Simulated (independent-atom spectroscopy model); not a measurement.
**Ion backscattering of Li₄Mn₃Sn₂Sb₃O₁₆**

Material: Li₄Mn₃Sn₂Sb₃O₁₆, density 5.025 g/cm³ (from a DFT-relaxed cell). Simulated ion backscattering from a thin film (Rutherford cross sections with L'Ecuyer screening, mean atomic weights, no energy loss or resonances); ideal resolution, and atoms about as light as the ion give no peak.

Conditions: 2.3 MeV ⁴He ions, scattering angle 170°.

```
energy (keV)  assignment  relative intensity  kinematic factor  cross section (b/sr)
         169          Li                0.21            0.0733               0.00403
         834           O                11.7            0.3625                0.0560
        1721          Mn                23.9            0.7485                 0.613
        2012          Sn                64.1            0.8747                  2.46
        2019          Sb               100.0            0.8776                  2.56
```

Question: How do the shares of the listed intensity compare with the atomic fractions?

Answer: Sb: 50.0 % of the intensity, 10.7 % of the atoms; Sn: 32.1 % of the intensity, 7.1 % of the atoms; Mn: 12.0 % of the intensity, 10.7 % of the atoms; O: 5.8 % of the intensity, 57.1 % of the atoms; Li: 0.1 % of the intensity, 14.3 % of the atoms. The Rutherford cross section grows roughly as Z².
